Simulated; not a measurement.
Surface loss at microwave frequencies, Drude damping in the near infrared and electronic heat conduction all follow from the resistivity and the plasma energy of a metal.

The reference row is fcc Al. Frequency 100 GHz, photon energy 1.2 eV, T = 300 K, Lorenz number 2.44×10⁻⁸ WΩ/K². All rows are cubic metals, run without spin polarisation.

Where the numbers come from: resistivity, plasma energy, N(E_F): PBEsol, Boltzmann equation with harmonic phonons, 300 K, mean over directions.

Whether these are the forms stable at ambient conditions was not checked: YRh3B (cubic perovskite); YIn3 (Cu3Au type); YIr2 (Fd-3m, cF24); YS (rock salt). Spin–orbit coupling is left out unless named.

Working rules: R_s = √(πfμ₀ρ) = 6.283 mΩ × √(f ρ); ħγ = ħε₀ω_p²ρ = 0.1345 meV × (ħω_p)² ρ; quality = ω/γ; κ_e = L₀T/ρ = 732/ρ.

```csv
crystal,ρ (μΩ·cm),ħω_p (eV),N(E_F) (states/eV/atom),surface resistance (mΩ),damping ħγ (meV),Drude quality,electronic κ (W/(m·K))
YRh3B (cubic perovskite),21,3.8,0.75,290,40.8,29,35
YIn3 (Cu3Au type),13,6.4,0.53,[?],[?],[?],[?]
"YIr2 (Fd-3m, cF24)",71,2.5,0.54,[?],[?],[?],[?]
"fcc Al, reference",2.3,12.4,0.40,95,47.6,25,320
YS (rock salt),20,6.9,0.45,280,128,9.4,37
```

Fill in the missing entries.


- YIr2 (Fd-3m, cF24): R_s = 6.283 × √(100 × 71) = 530 mΩ; ħγ = 0.1345 × 2.5² × 71 = 59.7 meV; Drude quality: 1200/59.7 = 20; κ_e = 732/71 = 10 W/(m·K).
- YIn3 (Cu3Au type): R_s = 6.283 × √(100 × 13) = 230 mΩ; ħγ = 0.1345 × 6.4² × 13 = 71.6 meV; Drude quality: 1200/71.6 = 17; κ_e = 732/13 = 56 W/(m·K).

Ranking by Drude quality, highest first: YRh3B (cubic perovskite) (29 ± 5.5) ≈ fcc Al (25 ± 4.7) ≈ YIr2 (Fd-3m, cF24) (20 ± 3.8) ≈ YIn3 (Cu3Au type) (17 ± 3.2), YS (rock salt) (9.4 ± 1.8). The ± follows from allowances picked for this note (resistivity 12 %, plasma energy 4 %, 12 % for the model), carried to first order and added in quadrature; ≈ joins neighbours closer than their two ± added in quadrature. On this figure 0 of 4 candidates do clearly better than the reference.

Only phonon scattering is included, so films lose more. Interband absorption, often the larger optical loss, is outside the Drude quality. Resistivities move by up to 12 % from half the mesh. The rows are a sample of cubic metals; oxides, V to Ni (no spin in these runs) and Tl, Pb, Bi were not drawn. Limits of the draw: cubic metals without O, V to Ni, Tl, Pb or Bi. As a rule kept out of such tables: 4f compounds, open-shell compounds run without a Hubbard term, cells found unstable in the tests at hand, cells close to a higher symmetry, and runs set to a pressure or over 12 % in volume from the crystal's fullest run.
